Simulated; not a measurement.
Question: Each is relaxed and computed with plane-wave PAW PBEsol. Which is the only one with a gap?
A. BeS, rock salt
B. BAs, rock salt
C. GaP, rock salt
D. GaSb, rock salt

Answer: A, BeS, rock salt. BeS: gap 0.94 eV (indirect); GaSb: metal; BAs: metal; GaP: metal. Typed or built starts, not in the databases checked: BeS, rock salt; GaSb, rock salt; BAs, rock salt; GaP, rock salt. Not the usual ambient phase: BeS, rock salt; GaSb, rock salt; BAs, rock salt; GaP, rock salt. Unstable at this level: BeS, rock salt; BAs, rock salt. All cells were relaxed under the symmetry of their starts (and spin orders); stability against distortions was not tested throughout. Scalar-relativistic: spin–orbit coupling is off unless named, which matters more the heavier the elements.

Potentials: the earlier of the program's two PAW sets. The files were generated under PBE; for other functionals the program regenerates the frozen cores, and for LDA and PBEsol the local potential too.
